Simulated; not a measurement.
# MoN, first-principles data

MoN:
```
MoN
1.0
    2.84395     0.00000     0.00000
   -1.42197     2.46293     0.00000
    0.00000     0.00000     2.82594
Mo N
1 1
Cartesian
  0.00000   0.00000   0.00000
  1.42197   0.82098   1.41297
```

Space group P-6m2 (No. 187); conventional cell a = 2.844 Å, b = 2.844 Å, c = 2.826 Å, α = 90.00°, β = 90.00°, γ = 120.00°.

Method: PBEsol (plane waves, PAW). Structure relaxed to zero pressure with the same functional. Other levels are named where they apply.

### Cell and energy

- Volume per atom = 9.90 Å³
- Density = 9.22 g/cm³
- Formation energy from the elements (no fitted shifts) = -0.50 eV/atom

### Electronic structure

* **Electronic character**: metallic (no gap)
* **Density of states at the Fermi level**: 0.54 states/eV per atom (mean over ±0.08 eV)
* **Gap with spin–orbit coupling**: none (metallic)

### Mechanics

Bulk modulus (Birch–Murnaghan fit): 375 GPa
Pressure derivative B′: 4.4
Elastic constants (relaxed ions, GPa): C11 = 649, C12 = 193, C13 = 240, C33 = 779, C44 = 132
Mechanical stability: stable (all eigenvalues of C positive)
Hill bulk and shear moduli: 378 and 185 GPa
Young's modulus: 477 GPa
Poisson's ratio: 0.29
Debye temperature from the elastic constants: 692 K

### Charges

Bader charges: Mo +1.33, N -1.33 e

The first step of the workflow began from a Materials Project structure, measured or hypothetical; the Crystallography Open Database copy checked does not list it. COD files the formula under space group No. 186, so this cell is another polymorph or a model. Whether it is the stable phase at ambient conditions was not checked. The PBEsol relaxation kept the symmetry of its start; its stability against distortions is not shown here. The run is not spin-polarised. With an odd number of electrons in the cell and no spin polarisation, the count alone makes it a metal. As this level gives no gap, shear constants depend on the k-mesh and smearing (Fermi–Dirac, 0.1 eV here). On the denser mesh and wider smearing of the elastic run this cell carries a stress of 0.3 GPa. The references are the lowest solids computed at this level, not always the standard phases (solids in place of the gases). Scalar-relativistic: spin–orbit coupling is off unless named, which matters more the heavier the elements.

Potentials: the later of the program's two PAW sets.
